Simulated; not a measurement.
CsGeI3 in space group R3m (No. 160; Cs on 3a, Ge on 3a, I on 9b) at seven volumes, the unnamed program at the PBE level (PAW), shape and atoms relaxed at each. One row is withheld.

```tsv
V (Å³/atom)	P (GPa)
41.273	1.06
42.634	?
43.995	0.27
45.355	0.00
46.716	-0.21
48.077	-0.26
49.437	-0.36
```

Q: Fit the shown pressures and predict the withheld one.

A: P = (3/2)B₀(x^(7/2) − x^(5/2))[1 + (3/4)(B′ − 4)(x − 1)] with x = (V₀/V)^(2/3). Least squares on the six rows gives V₀ = 45.364 Å³/atom, B₀ = 6.9 GPa, B′ = 10.99. At V = 42.634, x = 1.0422 and P = 0.59 GPa. The run itself gave 0.60 GPa.

The first step of the workflow began from a Materials Project structure, measured or hypothetical; the Crystallography Open Database files this formula in space group No. 160, but the cells were not matched. Whether it is the stable phase at ambient conditions was not checked. Symmetry was held in the PBE relaxation; of distortions, only those at the zone centre were tested. Spin–orbit coupling is left out wherever it is not named.

Potentials: the later of the program's two PAW sets.
